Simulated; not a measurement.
Input file for the unnamed code:

Unnamed-code input:
```yaml
crystal:
  lattice:
    - [2.1956623066, 1.2676662238, 7.1606946212]
    - [-2.1956623066, 1.2676662238, 7.1606946212]
    - [0.0, -2.5353324476, 7.1606946212]
  atoms:
    - { symbol: Te, position: [0.5, 0.5, 0.5] }
    - { symbol: Pb, position: [0.7443796885, 0.7443796885, 0.7443796885] }
    - { symbol: Pb, position: [0.2556203115, 0.2556203115, 0.2556203115] }
    - { symbol: Se, position: [0.0, 0.0, 0.0] }
kpoints:
  mp_grid: { grid: [7, 7, 7] }
  band_path:
    path:
      - [[0.0, 0.0, 0.0], [0.5, 0.5, 0.5], [0.812439974, 0.187560026, 0.5]]  # Γ-T-H_2
      - [[0.5, -0.187560026, 0.187560026], [0.5, 0.0, 0.0], [0.0, 0.0, 0.0], [0.343780013, -0.343780013, 0.0]]  # H_0-L-Γ-S_0
      - [[0.656219987, 0.0, 0.343780013], [0.5, 0.0, 0.5], [0.0, 0.0, 0.0]]  # S_2-F-Γ
      - [VBM, CBM]
    npoints: 16
basis: { xc_grid: 2 }
hamiltonian:
  xc: lda
  pseudopotentials: { kind: paw }
scf:
  n_extra_bands: 8
  convergence: { dr2_threshold: 0.0000000001 }
  occupations: { method: fixed }
checkpoint: { write: static.run }
output:
  forces: true
  stress: true
  eigenvalues: true
  cutoff_correction: 700 eV
  dos:
    e_range: [-15.0, 12.0]
    de: 0.05
    nscf_kmesh: { grid: [11, 11, 11] }
    projected: { site_lists: { cell: [Pb, Se, Te] } }
```

Output (shortened):

```
basis.fft_grid_basis auto: the FFT boxes are laid along the combinations [[1, 0, -1], [0, 1, -1], [0, 0, 1]] of the cell's own vectors, 4.391, 4.391 and 7.596 …
Pseudopotentials: kind: paw
Pseudopotential: Te, paw, valence charge 16
Pseudopotential: Pb, paw, valence charge 14
Pseudopotential: Se, paw, valence charge 16
Functional definition: SPW92
Crystal: 4 atoms, lattice volume = 119.585 Å³
Basis set: ecut = 420 eV, 2381 PW (Γ), FFT grids on a1−a3, a2−a3, a3, exchange–correlation on 60×60×108 points (8 copies of the dense FFT grid, shifted against one another)
Bands: 38, of which v1, the nominal top of the filled ones, is band 30 counted from 1 (29 counted from 0)
Symmetry: 12 space group operations
Space group: R-3m (ITA 166), of the structure as read, at distance tolerance 4.9e-5 Å
k-points: 44 of 343
PAW frozen core: Te, regenerated for the run's functional, and the local potential with it
PAW frozen core: Pb, regenerated for the run's functional, and the local potential with it
PAW frozen core: Se, regenerated for the run's functional, and the local potential with it
Initial wavefunctions: pseudopotential atomic-orbital guess
Eigensolver: davidson
Functional: x = slater, c = lda
SCF iter   1: F=—  HF=-35416.913201 eV  |F-HF|=—  |Δ(HF+E_count)|=         —  Δρ=4.26e-3  dr2=1.58e-2  ethr=1.77e-3  ⟨swp⟩=5.0  Hψ=5709  notcnv=0  defer=239
all-band conjugate gradients solve this SCF's bands
preconditioner: auto → Resta (q_TF=auto, 2.432 Å⁻¹)
SCF iter   2: F=—  HF=-35416.905177 eV  |F-HF|=—  |Δ(HF+E_count)|=   8.02e-3  Δρ=2.26e-3  dr2=3.39e-3  ethr=2.63e-5  ⟨swp⟩=2.9  Hψ=2921  notcnv=0  defer=259
SCF iter   3: F=—  HF=-35416.904262 eV  |F-HF|=—  |Δ(HF+E_count)|=   9.15e-4  Δρ=4.51e-4  dr2=4.31e-4  ethr=5.64e-6  ⟨swp⟩=2.0  Hψ=2562  notcnv=0  defer=259
SCF iter   4: F=—  HF=-35416.904172 eV  |F-HF|=—  |Δ(HF+E_count)|=   8.99e-5  Δρ=1.79e-4  dr2=4.04e-5  ethr=7.18e-7  ⟨swp⟩=2.0  Hψ=2889  notcnv=0  defer=255
SCF iter   5: F=—  HF=-35416.904166 eV  |F-HF|=—  |Δ(HF+E_count)|=   6.07e-6  Δρ=7.00e-5  dr2=7.93e-6  ethr=6.73e-8  ⟨swp⟩=2.0  Hψ=2909  notcnv=0  defer=197
SCF iter   6: F=—  HF=-35416.904165 eV  |F-HF|=—  |Δ(HF+E_count)|=   9.00e-7  Δρ=1.17e-5  dr2=1.10e-7  ethr=1.32e-8  ⟨swp⟩=2.0  Hψ=2909  notcnv=0  defer=167
SCF iter   7: F=—  HF=-35416.904163 eV  |F-HF|=—  |Δ(HF+E_count)|=   1.56e-6  Δρ=5.00e-6  dr2=2.00e-8  ethr=1.84e-10  ⟨swp⟩=2.0  Hψ=2909  notcnv=0  defer=139
SCF iter   8: F=—  HF=-35416.904163 eV  |F-HF|=—  |Δ(HF+E_count)|=   9.79e-9  Δρ=8.73e-7  dr2=9.14e-10  ethr=3.33e-11  ⟨swp⟩=2.0  Hψ=2909  notcnv=0  defer=139
SCF iter   9: F=-35416.904163 eV  HF=-35416.904163 eV  |F-HF|=0.00e0  |Δ(HF+E_count)|=  3.64e-10  Δρ=2.16e-7  dr2=6.40e-11  ethr=1.00e-12  ⟨swp⟩=13.3  Hψ=10045  notcnv=0
SCF 1 converged in 9 iterations: F = -35416.904163 eV  dr2 = 6.40e-11
NSCF: frozen V_eff on 32 k-points
NSCF: frozen V_eff on 32 k-points
NSCF: frozen V_eff on 32 k-points
NSCF: frozen V_eff on 32 k-points
NSCF: frozen V_eff on 21 k-points
NSCF: frozen V_eff on 21 k-points
NSCF: frozen V_eff on 32 k-points
NSCF: frozen V_eff on 29 k-points
NSCF: frozen V_eff on 21 k-points
NSCF: frozen V_eff on 8 k-points
NSCF: frozen V_eff on 8 k-points
NSCF: frozen V_eff on 132 k-points
NSCF: frozen V_eff on 146 k-points
SCF converged after 9 iterations
Free energy (F): -35416.904163 eV
Harris-Foulkes:  -35416.904163 eV  (|F-HF|=0.00e0)
Internal energy: -35416.904163 eV  (E = F + TS)
E sigma→0 (E₀):  -35416.904163 eV
Estimated correction to a cutoff of 700 eV: -0.004440 eV
Fermi energy:    9.183125 eV
--- Per-component energies (eV) ---
  E_band       = -728.956993
  E_kinetic    = 879.203652
  E_local      = -5842.329191  (includes V_loc(G=0)·N_el)
  E_nonlocal   = -185.680420
  E_hartree    = 2864.797131
  E_xc         = -667.797421
  E_vxc        = -472.840834  (∫ρ·V_xc dr)
  E_paw        = -26538.981663  (= ΣΔE_a)
  E_vpaw       = -836.903708  (= ΣTr[D̂ρ^β])
  E_aug_tail   = -0.000728  (compensation charges beyond the density's cutoff)
  E_ewald      = -5928.856118
  E_core_change = 2.740596  (= ΣΔE_core)
  E_smearing   =  0.000000  (= −TS)
  E_closure    = 0.000000  (closes the sum)
  Σ components = -35416.904163   (vs F -35416.904163, Δ=0.00e0)
  [band-id]    e_kinetic+e_local+e_nonlocal+2·e_hartree+e_vxc+e_vpaw+e_augmentation_tail = -728.956969   (vs E_band -728.956993, Δ=2.43e-5)
--- Forces (eV/Å), atoms counted from 1 ---
  atom   1  Te     0.00000000     0.00000000     0.00000000
  atom   2  Pb     0.00000000     0.00000000    -0.00052798
  atom   3  Pb     0.00000000     0.00000000     0.00052798
  atom   4  Se     0.00000000     0.00000000     0.00000000
  max |Σ_I F_I| component: 2.31e-18 eV/Å
--- Stress (GPa, compression-positive) ---
        0.001085       0.000000       0.000000
        0.000000       0.001085       0.000000
        0.000000       0.000000       0.001895
  P = ⅓ Tr σ = 0.0014 GPa (0.014 kbar)
  The stress holds the Pulay correction. Without it, at fixed plane waves, as pw.x and ABINIT print it: P = -0.0244 GPa
  The stress includes an estimate of the error left by incomplete SCF convergence (largest component  0.0000 GPa; it does not cover the PAW one-centre terms).
--- Band table (eV; the first three rows and the last of 44) ---
  k-point 0: bands = ["-38.3105", "-38.3105", "-38.2985", "-38.2985", "-38.2929", "-27.0720", "-27.0720", "-27.0704", "-27.0545", "-27.0545", "-7.5834", "-7.5834", "-7.5587", "-7.5587", "-7.5494", "-7.5494", "-7.5475", "-7.5474", "-7.5178", "-7.5178", "-4.2913", "-2.3671", "0.2255", "3.1562", "7.2086", "7.2086", "7.4565", "8.1927", "8.1927", "9.1831", "9.5708", "10.4919", "10.4919", "13.5503", "13.5503", "13.5714", "15.2150", "15.2696"]
  k-point 1: bands = ["-38.3105", "-38.3105", "-38.2985", "-38.2985", "-38.2928", "-27.0721", "-27.0720", "-27.0702", "-27.0545", "-27.0543", "-7.5973", "-7.5782", "-7.5656", "-7.5590", "-7.5512", "-7.5438", "-7.5435", "-7.5425", "-7.5225", "-7.5175", "-4.1506", "-2.2548", "0.3815", "2.6637", "6.4867", "7.0180", "7.3320", "7.8489", "8.0762", "8.2372", "10.5710", "11.0584", "11.9063", "12.4358", "13.1999", "13.2820", "14.6615", "15.7932"]
  k-point 2: bands = ["-38.3105", "-38.3104", "-38.2986", "-38.2985", "-38.2928", "-27.0722", "-27.0720", "-27.0700", "-27.0544", "-27.0538", "-7.6266", "-7.5848", "-7.5699", "-7.5583", "-7.5541", "-7.5385", "-7.5340", "-7.5303", "-7.5252", "-7.5154", "-3.7793", "-1.9708", "0.6736", "1.7795", "5.0452", "6.6367", "7.0419", "7.3439", "7.4378", "8.3123", "10.7312", "11.8153", "12.0071", "12.7499", "12.9698", "14.2351", "14.3450", "15.9392"]
  k-point 43: bands = ["-38.3105", "-38.3105", "-38.2985", "-38.2985", "-38.2928", "-27.0721", "-27.0720", "-27.0702", "-27.0545", "-27.0543", "-7.5912", "-7.5758", "-7.5719", "-7.5587", "-7.5534", "-7.5444", "-7.5402", "-7.5366", "-7.5251", "-7.5238", "-4.0191", "-2.6453", "1.2998", "1.9803", "6.3918", "6.8378", "7.1247", "8.1667", "8.3137", "8.8069", "10.2449", "11.0012", "11.0032", "12.7799", "12.9511", "13.2866", "14.2479", "15.4962"]
  band table: 38 of 38 bands, residual norms ≤ 1.0e-3 eV
```

Cost: roughly 80 core-seconds on shared cores.

The first step of the workflow began from a Materials Project structure, measured or hypothetical; the Crystallography Open Database copy checked does not list it. With Te and Se taken as one species the cell is close to the higher symmetry Fm-3m, so it may be an ordered model of a mixed-site phase. Whether it is the stable phase at ambient conditions was not checked. Symmetry was held in the LDA relaxation; of distortions, only those at the zone centre were tested. Spin–orbit coupling is left out wherever it is not named.

Potentials: the later of the program's two PAW sets.

The unnamed code is a plane-wave DFT program.
